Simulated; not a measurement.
CoPdN$_{2}$:
```cif
data_CoN2Pd
_chemical_formula_sum 'Co1 Pd1 N2'
_space_group_name_H-M_alt 'P 1'
_space_group_IT_number 1
_cell_length_a 6.21624
_cell_length_b 6.21624
_cell_length_c 6.21624
_cell_angle_alpha 25.687
_cell_angle_beta 25.687
_cell_angle_gamma 25.687
loop_
_space_group_symop_operation_xyz
  'x, y, z'
loop_
_atom_site_label
_atom_site_type_symbol
_atom_site_fract_x
_atom_site_fract_y
_atom_site_fract_z
_atom_site_occupancy
Co1 Co 0.50000 0.50000 0.50000 1
Pd1 Pd 0.00000 0.00000 0.00000 1
N1 N 0.89100 0.89100 0.89100 1
N2 N 0.10900 0.10900 0.10900 1
```
The run is spin-polarised; directions of the spins, atom by atom: ↑ 0 0 0.

Relaxed with r²SCAN.

Which orbitals make up the states near the Fermi level in r²SCAN in a plane-wave PAW code?

Within 0.5 eV of the Fermi level: Co 3d 44 %, N 2p 36 %, Pd 4d 14 %. Projections are on Löwdin-orthogonalised atomic valence shells; empty p or d shells of many metals are not among them.

Tabulate the density of states.

States/eV per cell of 4 atoms, in 0.25 eV bins, energy from the Fermi level.

| E (eV) | total | N 2p | Co 3d | Pd 4d |
|---|---|---|---|---|
| -7.85 | 0.19 | 0.12 | 0.03 | 0.03 |
| -7.60 | 0.50 | 0.31 | 0.09 | 0.08 |
| -7.35 | 1.01 | 0.60 | 0.18 | 0.17 |
| -7.10 | 1.62 | 0.96 | 0.30 | 0.27 |
| -6.85 | 2.32 | 1.38 | 0.44 | 0.39 |
| -6.60 | 3.12 | 1.87 | 0.49 | 0.65 |
| -6.35 | 2.59 | 1.46 | 0.49 | 0.56 |
| -6.10 | 2.10 | 1.12 | 0.48 | 0.45 |
| -5.85 | 1.75 | 0.91 | 0.47 | 0.32 |
| -5.60 | 2.59 | 1.35 | 0.65 | 0.50 |
| -5.35 | 2.77 | 1.38 | 0.58 | 0.66 |
| -5.10 | 2.34 | 1.06 | 0.55 | 0.60 |
| -4.85 | 4.21 | 1.32 | 0.95 | 1.78 |
| -4.60 | 5.77 | 1.90 | 1.39 | 2.31 |
| -4.35 | 4.36 | 1.56 | 1.06 | 1.62 |
| -4.10 | 2.22 | 0.77 | 0.53 | 0.85 |
| -3.85 | 2.42 | 0.82 | 0.52 | 1.00 |
| -3.60 | 3.99 | 1.12 | 0.83 | 1.92 |
| -3.35 | 4.22 | 1.07 | 0.84 | 2.20 |
| -3.10 | 2.99 | 0.72 | 0.66 | 1.53 |
| -2.85 | 2.54 | 0.62 | 0.66 | 1.18 |
| -2.60 | 3.67 | 0.70 | 0.89 | 1.96 |
| -2.35 | 4.83 | 0.72 | 1.30 | 2.65 |
| -2.10 | 4.99 | 0.60 | 1.61 | 2.63 |
| -1.85 | 5.04 | 0.72 | 1.85 | 2.33 |
| -1.60 | 4.73 | 0.98 | 1.97 | 1.63 |
| -1.35 | 5.20 | 1.43 | 1.91 | 1.68 |
| -1.10 | 3.40 | 1.05 | 1.25 | 0.94 |
| -0.85 | 4.04 | 1.10 | 1.87 | 0.90 |
| -0.60 | 3.39 | 0.90 | 1.54 | 0.81 |
| -0.35 | 2.86 | 0.90 | 1.39 | 0.43 |
| -0.10 | 2.45 | 0.83 | 1.19 | 0.29 |
| 0.15 | 2.65 | 1.07 | 1.10 | 0.33 |
| 0.40 | 2.16 | 0.98 | 0.72 | 0.31 |
| 0.65 | 1.79 | 0.90 | 0.48 | 0.29 |
| 0.90 | 1.37 | 0.66 | 0.28 | 0.30 |
| 1.15 | 1.25 | 0.49 | 0.21 | 0.38 |
| 1.40 | 1.27 | 0.32 | 0.24 | 0.49 |
| 1.65 | 1.08 | 0.30 | 0.22 | 0.40 |
| 1.90 | 0.39 | 0.11 | 0.11 | 0.10 |
| 2.15 | 0.54 | 0.17 | 0.26 | 0.02 |
| 2.40 | 1.08 | 0.40 | 0.48 | 0.04 |
| 2.65 | 2.04 | 0.84 | 0.88 | 0.08 |
| 2.90 | 2.47 | 1.09 | 1.04 | 0.09 |
| 3.15 | 3.12 | 1.50 | 1.26 | 0.12 |
| 3.40 | 3.16 | 1.59 | 1.23 | 0.14 |
| 3.65 | 2.18 | 1.16 | 0.81 | 0.10 |
| 3.90 | 1.02 | 0.57 | 0.36 | 0.05 |
| 4.15 | 0.18 | 0.11 | 0.06 | 0.01 |
| 4.40 | 0.04 | 0.00 | 0.00 | 0.00 |
| 4.65 | 0.17 | 0.01 | 0.01 | 0.01 |

Space group R-3m. The start of the workflow was typed in or built on a structure type; neither database checked (COD, Materials Project) lists it. Its standing as an ambient phase is unchecked. Symmetry was held in the r²SCAN relaxation; its stability against distortions is not shown here. Spin order of the final state: ferromagnetic, the only order run, not a proven ground state. Its formation energy is positive at this level, so the cell may be metastable or incomplete. Other orbital occupations within this spin state were not tried. No Hubbard U is applied. Scalar-relativistic: spin–orbit coupling is off unless named, which matters more the heavier the elements.

Potentials: the earlier of the program's two PAW sets. The files were generated under PBE; for other functionals the program regenerates the frozen cores, and for LDA and PBEsol the local potential too.
